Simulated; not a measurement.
Data:

GdSe2:
```
CELL_PARAMETERS angstrom
      4.09252     0.00000     0.00000
      0.00000     4.09252     0.00000
      0.00000     0.00000     8.38481
ATOMIC_POSITIONS crystal
  Gd 0.00000 0.50000 0.72616
  Gd 0.50000 0.00000 0.27384
  Se 0.00000 0.00000 0.00000
  Se 0.50000 0.50000 0.00000
  Se 0.00000 0.50000 0.36861
  Se 0.50000 0.00000 0.63139
```
The run is spin-polarised.

This is the r²SCAN-relaxed structure.

Task: All from the unnamed program at the r²SCAN level (PAW), unless another level is named. Predict the magnetic order.

Result: ferromagnetic, but only barely below the antiferromagnetic order tried. The margin is smaller than the shift in energy between the k-meshes used, so the order is not settled.

Task: What about the Bader charges?

Result: Gd +1.85, Se -1.23 to -0.62 e.

Space group P4/nmm. The workflow started from a Materials Project entry (that database holds measured and hypothetical structures alike); the Crystallography Open Database copy checked does not list it. Its standing as an ambient phase is unchecked. The r²SCAN relaxation kept the symmetry of its start; whether a distortion lowers the energy is not shown. The final state is ferromagnetic, chosen from 2 collinear starts compared on coarse meshes (ties went to the first, and starts can fall back to one state), not a proven ground state. Caveat: open 4f shells can settle in a state that is not the lowest. Other orbital occupations within this spin state were not tried. No Hubbard U is applied. Scalar-relativistic: spin–orbit coupling is off unless named, which matters more the heavier the elements.

Potentials: the later of the program's two PAW sets.
